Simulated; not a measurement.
One stationary structure of TiAl$_{3}$. All values below come from r2SCAN (plane waves to 500 eV, PAW, scalar-relativistic).

```cif
data_Al6Ti2
_chemical_formula_sum 'Al6 Ti2'
_space_group_name_H-M_alt 'P 1'
_space_group_IT_number 1
_cell_length_a 8.71614
_cell_length_b 8.71614
_cell_length_c 8.71614
_cell_angle_alpha 154.299
_cell_angle_beta 154.299
_cell_angle_gamma 36.665
loop_
_space_group_symop_operation_xyz
  'x, y, z'
loop_
_atom_site_label
_atom_site_type_symbol
_atom_site_fract_x
_atom_site_fract_y
_atom_site_fract_z
_atom_site_occupancy
Al1 Al 0.50000 0.00000 0.50000 1
Al2 Al 0.00000 0.50000 0.50000 1
Al3 Al 0.75000 0.25000 0.50000 1
Al4 Al 0.25000 0.75000 0.50000 1
Al5 Al 0.37498 0.37498 0.00000 1
Al6 Al 0.62502 0.62502 0.00000 1
Ti1 Ti 0.11916 0.11916 0.00000 1
Ti2 Ti 0.88084 0.88084 0.00000 1
```

Task: Determine the symmetry and give the standard cell with its independent sites.

Result: Space group I4/mmm (No. 139); a = 3.877 Å, b = 3.877 Å, c = 16.548 Å, α = 90.00°, β = 90.00°, γ = 90.00°

```json
[
 {"atom": "Al", "site": "4c", "symmetry": "mmm.", "x": "0.0000", "y": "0.5000", "z": "0.0000"},
 {"atom": "Al", "site": "4d", "symmetry": "-4m2", "x": "0.0000", "y": "0.5000", "z": "0.2500"},
 {"atom": "Al", "site": "4e", "symmetry": "4mm", "x": "0.0000", "y": "0.0000", "z": "0.3750"},
 {"atom": "Ti", "site": "4e", "symmetry": "4mm", "x": "0.0000", "y": "0.0000", "z": "0.1192"}
]
```

This is the AFLOW prototype A3B_tI16_139_cde_e (D0_23, as in ZrAl3).

Task: Give the shortest distances between elements (the closest pairs, up to four, under 3.6 Å).

Result: Al–Al 2.74 Å; Al–Ti 2.74 Å.

```yaml
volume_per_atom: 15.55 Å³
band_gap: zero (metallic)
Density of states at the Fermi level: about 0.32 states/eV/atom (0.05 eV Fermi–Dirac broadening, 17×17×17 k-mesh)
```

No spin polarisation in the result.

The run could not lose the symmetry of its start.

The first start was generated by placing the elements on the sites of a structure type. Materials Project lists a structure of TiAl3 in the same space group, I4/mmm (No. 139); the sites were not compared with it, nor with measured phases.
